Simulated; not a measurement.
A starting guess for Ga2O3:

```yaml
crystal:
  lattice:
    - [5.02750, 0.00000, 0.00000]
    - [0.00000, 8.63780, 0.00000]
    - [0.00000, 0.00000, 9.28330]
  atoms:
    - { symbol: Ga, position: [0.67690, 0.15220, 0.20700] }
    - { symbol: Ga, position: [0.32310, 0.84780, 0.70700] }
    - { symbol: Ga, position: [0.82310, 0.65220, 0.70700] }
    - { symbol: Ga, position: [0.17690, 0.34780, 0.20700] }
    - { symbol: Ga, position: [0.68360, 0.83990, 0.01610] }
    - { symbol: Ga, position: [0.31640, 0.16010, 0.51610] }
    - { symbol: Ga, position: [0.81640, 0.33990, 0.51610] }
    - { symbol: Ga, position: [0.18360, 0.66010, 0.01610] }
    - { symbol: Ga, position: [0.17320, 0.03030, 0.00640] }
    - { symbol: Ga, position: [0.82680, 0.96970, 0.50640] }
    - { symbol: Ga, position: [0.32680, 0.53030, 0.50640] }
    - { symbol: Ga, position: [0.67320, 0.46970, 0.00640] }
    - { symbol: Ga, position: [0.68630, 0.15400, 0.79420] }
    - { symbol: Ga, position: [0.31370, 0.84600, 0.29420] }
    - { symbol: Ga, position: [0.81370, 0.65400, 0.29420] }
    - { symbol: Ga, position: [0.18630, 0.34600, 0.79420] }
    - { symbol: O, position: [0.97800, 0.51220, 0.14160] }
    - { symbol: O, position: [0.02200, 0.48780, 0.64160] }
    - { symbol: O, position: [0.52200, 0.01220, 0.64160] }
    - { symbol: O, position: [0.47800, 0.98780, 0.14160] }
    - { symbol: O, position: [0.34310, 0.83880, 0.90600] }
    - { symbol: O, position: [0.65690, 0.16120, 0.40600] }
    - { symbol: O, position: [0.15690, 0.33880, 0.40600] }
    - { symbol: O, position: [0.84310, 0.66120, 0.90600] }
    - { symbol: O, position: [0.02010, 0.82430, 0.13530] }
    - { symbol: O, position: [0.97990, 0.17570, 0.63530] }
    - { symbol: O, position: [0.47990, 0.32430, 0.63530] }
    - { symbol: O, position: [0.52010, 0.67570, 0.13530] }
    - { symbol: O, position: [0.48130, 0.66840, 0.64740] }
    - { symbol: O, position: [0.51870, 0.33160, 0.14740] }
    - { symbol: O, position: [0.01870, 0.16840, 0.14740] }
    - { symbol: O, position: [0.98130, 0.83160, 0.64740] }
    - { symbol: O, position: [0.34320, 0.16840, 0.88040] }
    - { symbol: O, position: [0.65680, 0.83160, 0.38040] }
    - { symbol: O, position: [0.15680, 0.66840, 0.38040] }
    - { symbol: O, position: [0.84320, 0.33160, 0.88040] }
    - { symbol: O, position: [0.65730, 0.50110, 0.41180] }
    - { symbol: O, position: [0.34270, 0.49890, 0.91180] }
    - { symbol: O, position: [0.84270, 0.00110, 0.91180] }
    - { symbol: O, position: [0.15730, 0.99890, 0.41180] }
```

Problem. What pressure and largest force component does plane-wave PAW PBE find here?

Solution. 10.3 GPa and 0.33 eV/Å.

Problem. Cell and atoms are relaxed under the start's symmetry. What changes?

Solution. The volume grows by 5.2 % and the energy changes by -18 meV/atom; space group Pna2_1. Structure at the end of this first relaxation, on a 5×3×3 k-mesh:
```yaml
crystal:
  lattice:
    - [5.11784, 0.00000, 0.00000]
    - [0.00000, 8.79910, 0.00000]
    - [0.00000, 0.00000, 9.41548]
  atoms:
    - { symbol: Ga, position: [0.67702, 0.15232, 0.20674] }
    - { symbol: Ga, position: [0.32298, 0.84768, 0.70674] }
    - { symbol: Ga, position: [0.82298, 0.65232, 0.70674] }
    - { symbol: Ga, position: [0.17702, 0.34768, 0.20674] }
    - { symbol: Ga, position: [0.68756, 0.83814, 0.01760] }
    - { symbol: Ga, position: [0.31244, 0.16186, 0.51760] }
    - { symbol: Ga, position: [0.81244, 0.33814, 0.51760] }
    - { symbol: Ga, position: [0.18756, 0.66186, 0.01760] }
    - { symbol: Ga, position: [0.17838, 0.03219, 0.00431] }
    - { symbol: Ga, position: [0.82162, 0.96781, 0.50431] }
    - { symbol: Ga, position: [0.32162, 0.53219, 0.50431] }
    - { symbol: Ga, position: [0.67838, 0.46781, 0.00431] }
    - { symbol: Ga, position: [0.69133, 0.15027, 0.79611] }
    - { symbol: Ga, position: [0.30867, 0.84973, 0.29611] }
    - { symbol: Ga, position: [0.80867, 0.65027, 0.29611] }
    - { symbol: Ga, position: [0.19133, 0.34973, 0.79611] }
    - { symbol: O, position: [0.97687, 0.51139, 0.14169] }
    - { symbol: O, position: [0.02313, 0.48861, 0.64169] }
    - { symbol: O, position: [0.52313, 0.01139, 0.64169] }
    - { symbol: O, position: [0.47687, 0.98861, 0.14169] }
    - { symbol: O, position: [0.34696, 0.84148, 0.90616] }
    - { symbol: O, position: [0.65304, 0.15852, 0.40616] }
    - { symbol: O, position: [0.15304, 0.34148, 0.40616] }
    - { symbol: O, position: [0.84696, 0.65852, 0.90616] }
    - { symbol: O, position: [0.02940, 0.82422, 0.13448] }
    - { symbol: O, position: [0.97060, 0.17578, 0.63448] }
    - { symbol: O, position: [0.47060, 0.32422, 0.63448] }
    - { symbol: O, position: [0.52940, 0.67578, 0.13448] }
    - { symbol: O, position: [0.48093, 0.66753, 0.64699] }
    - { symbol: O, position: [0.51907, 0.33247, 0.14699] }
    - { symbol: O, position: [0.01907, 0.16753, 0.14699] }
    - { symbol: O, position: [0.98093, 0.83247, 0.64699] }
    - { symbol: O, position: [0.34842, 0.17119, 0.87929] }
    - { symbol: O, position: [0.65158, 0.82881, 0.37929] }
    - { symbol: O, position: [0.15158, 0.67119, 0.37929] }
    - { symbol: O, position: [0.84842, 0.32881, 0.87929] }
    - { symbol: O, position: [0.65095, 0.49816, 0.41283] }
    - { symbol: O, position: [0.34905, 0.50184, 0.91283] }
    - { symbol: O, position: [0.84905, 0.99816, 0.91283] }
    - { symbol: O, position: [0.15095, 0.00184, 0.41283] }
```

The start was built by putting Ga and O on the sites of the κ-Al2O3 structure type, that of the metastable κ-Ga2O3. The stable phase at ambient conditions is β-Ga2O3 (space group No. 12). The PBE relaxation kept the symmetry of its start; its stability against distortions is not shown here.

Potentials: the later of the program's two PAW sets.
